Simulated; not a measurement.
Input:

Be₂B:
```cif
data_B4Be8
_chemical_formula_sum 'Be8 B4'
_space_group_name_H-M_alt 'Fm-3m'
_space_group_IT_number 225
_space_group_name_Hall '-F 4 2 3'
_cell_length_a 4.56852
_cell_length_b 4.56852
_cell_length_c 4.56852
_cell_angle_alpha 90.000
_cell_angle_beta 90.000
_cell_angle_gamma 90.000
loop_
_atom_site_label
_atom_site_type_symbol
_atom_site_symmetry_multiplicity
_atom_site_Wyckoff_symbol
_atom_site_fract_x
_atom_site_fract_y
_atom_site_fract_z
_atom_site_occupancy
Be1 Be 8 c 0.25000 0.25000 0.25000 1
B1 B 4 a 0.00000 0.00000 0.00000 1
```
(The calculation used a cell of 3 atoms; values per cell refer to that cell.)

This is the PBE-relaxed structure.

### Question
All from the unnamed program at the PBE level (PAW), unless another level is named. Estimate the electronic character.

### Answer
metallic (no gap).

### Question
What about the density of states at the Fermi level?

### Answer
0.25 states/eV per atom (mean over ±0.08 eV).

### Question
Give the formation energy from the elements (no fitted shifts).

### Answer
0.040 eV/atom.

The workflow started from an entry of the Crystallography Open Database (COD). Its standing as an ambient phase is unchecked. Symmetry was held in the PBE relaxation; its stability against distortions is not shown here. The references are the lowest solids computed at this level, not always the standard phases.

Potentials: the later of the program's two PAW sets.
